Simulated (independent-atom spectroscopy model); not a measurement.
## X-ray reflectivity of AlN / InP

Calculated: specular X-ray reflectivity by Parratt recursion with Névot-Croce roughness and Henke factors; no beam divergence or background; θ is the grazing angle of incidence, not 2θ. Photon energy 8047.8 eV; layers from the top.

```csv
layer,density (g/cm³),thickness (nm),roughness of its top (nm)
AlN,2.85,3.78,0.99
InP,4.81,substrate,0.28
```

| θ (°) | log₁₀ R |
| --- | --- |
| 0.1 | -0.01 |
| 0.15 | -0.02 |
| 0.2 | -0.04 |
| 0.25 | -0.07 |
| 0.3 | -0.35 |
| 0.35 | -1.15 |
| 0.4 | -1.69 |
| 0.45 | -2.16 |
| 0.5 | -2.62 |
| 0.55 | -3.13 |
| 0.6 | -3.75 |
| 0.65 | -4.63 |
| 0.7 | -4.77 |
| 0.75 | -4.27 |
| 0.8 | -4.04 |
| 0.85 | -3.93 |
| 0.9 | -3.89 |
| 0.95 | -3.89 |
| 1 | -3.92 |
| 1.05 | -3.97 |
| 1.1 | -4.05 |
| 1.15 | -4.13 |
| 1.2 | -4.23 |
| 1.25 | -4.35 |
| 1.3 | -4.47 |
| 1.35 | -4.60 |
| 1.4 | -4.73 |
| 1.45 | -4.87 |
| 1.5 | -5.00 |
| 1.55 | -5.13 |
| 1.6 | -5.24 |
| 1.65 | -5.34 |
| 1.7 | -5.42 |
| 1.75 | -5.48 |
| 1.8 | -5.53 |
| 1.85 | -5.58 |
| 1.9 | -5.62 |
| 1.95 | -5.66 |
| 2 | -5.70 |
| 2.05 | -5.75 |
| 2.1 | -5.80 |
| 2.15 | -5.85 |
| 2.2 | -5.90 |
| 2.25 | -5.95 |
| 2.3 | -6.01 |
| 2.35 | -6.06 |
| 2.4 | -6.12 |
| 2.45 | -6.17 |
| 2.5 | -6.23 |
| 2.55 | -6.28 |

The reflectivity stays below one half from 0.3° on. Away from its ends the grid shows 1 minimum deeper than 0.02 in log₁₀ R, and log₁₀ R is -6.3 at 2.55°.
